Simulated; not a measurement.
# A decomposition energy, worked out: Y2HfF

The calculation used DFT PBE, scalar-relativistic, plane waves, PAW. All cells share a 420 eV cutoff and Γ-centred k meshes spaced at most about 0.3 Å⁻¹ (about 0.25 or finer for metals, 2π included). No spin polarisation.

Energies over the elements count from the elements' standard structures at the same level (F₂ as a molecule), with no fitted energy shifts.

All energies are static (0 K, no zero-point motion). Spin–orbit coupling, which can matter for Hf, is left out. In Y2HfF Cmmm an odd number of electrons in the primitive cell allows no gap without spin; a larger cell or a magnetic state could open one. A magnetic state wasn't ruled out in cells without spin, among them Y2HfF Cmmm.

A trial structure of Y2HfF (reached from: random cell; relaxed: space group Cmmm (No. 65), a = 3.447 Å, b = 5.747 Å, c = 9.159 Å) has a formation energy of -0.887 eV/atom. At its composition the lowest mixture among the elements and 2 reference phases computed alike (others may be missing) consists of these:

```csv
phase,source,ΔE_f (eV/atom)
Y (solid),element,0.000
Hf (solid),element,-0.001
YF3 (Pnma),COD,-4.114
```

The lowest database cell of Hf (-0.001) lies slightly below the reference, hence the non-zero entry.

Q: Write the balanced decomposition and find its energy per atom, per formula unit and per mole of formula units.

A: Balancing Y, Hf and F gives 3 Y2HfF → 5 Y + 3 Hf + YF3. The left side holds 12 atoms, and the products take 5/12 (Y), 3/12 (Hf) and 4/12 (YF3) of them. The mixture therefore lies at 5/12 × (0.000) + 3/12 × (-0.001) + 4/12 × (-4.114) = -1.372 eV/atom. The reaction energy is -1.372 − (-0.887) = -0.485 eV/atom. Times 4 atoms that is -1.940 eV per Y2HfF, and times 96.485 it is -187 kJ per mole of Y2HfF. Decomposition is downhill, so the trial structure is unstable against this mixture.
